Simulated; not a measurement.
Zr2H2NO2:
```xyz
7
Lattice="3.2937 0.0000 0.0000 -1.6469 2.8525 0.0000 0.0000 0.0000 40.0000" Properties=species:S:1:pos:R:3 pbc="T T F"
H      0.0000     1.9016    16.4977
O      0.0000     1.9016    17.4734
Zr     1.6469     0.9508    18.8087
N      0.0000     0.0000    20.0000
Zr     0.0000     1.9016    21.1913
O      1.6469     0.9508    22.5266
H      1.6469     0.9508    23.5023
```
Free-standing layer in the xy plane with vacuum along z and no interaction between images.

In-plane strain on the PBE-relaxed layer, atoms relaxed; DFT-PBE with PAW potentials. Strained cells keep their symmetry and size, so buckling under compression is not allowed; words on stability below refer to the unstrained layer.

| strain x / y (%) | ΔE (meV/atom) | tension xx (N/m) | tension yy (N/m) | thickness (Å) | work function (eV) |
|---|---|---|---|---|---|
| -4 / -4 | 21.6 | -7.67 | -7.67 | 7.26 | 2.28 |
| -2 / -2 | 4.3 | -3.09 | -3.09 | 7.14 | 2.30 |
| -1 / 0 | 0.5 | -1.13 | 0.13 | 7.04 | 2.32 |
| 0 / 0 | 0.0 | -0.01 | -0.01 | 7.00 | 2.33 |
| 1 / 0 | ? | ? | ? | ? | ? |
| 2 / 2 | ? | ? | ? | ? | ? |
| 4 / 4 | 21.5 | 6.61 | 6.61 | 6.81 | 2.16 |

Question: Complete the blanks.

Answer: 
- 2 / 2, ΔE (meV/atom): 4.7
- 2 / 2, tension xx (N/m): 3.06
- 2 / 2, tension yy (N/m): 3.06
- 2 / 2, thickness (Å): 6.89
- 2 / 2, work function (eV): 2.27
- 1 / 0, ΔE (meV/atom): 0.5
- 1 / 0, tension xx (N/m): 1.18
- 1 / 0, tension yy (N/m): -0.05
- 1 / 0, thickness (Å): 6.97
- 1 / 0, work function (eV): 2.33

Space group P-3m1 (M2XT2 MXene (fcc sites)-type). The layer was typed in or built on a layer type; whether it exists free-standing was not checked. Symmetry was held in the PBE relaxation; its stability against distortions is not shown here. The workflow began spin-polarised and lost its moments.

Potentials: the later of the program's two PAW sets.
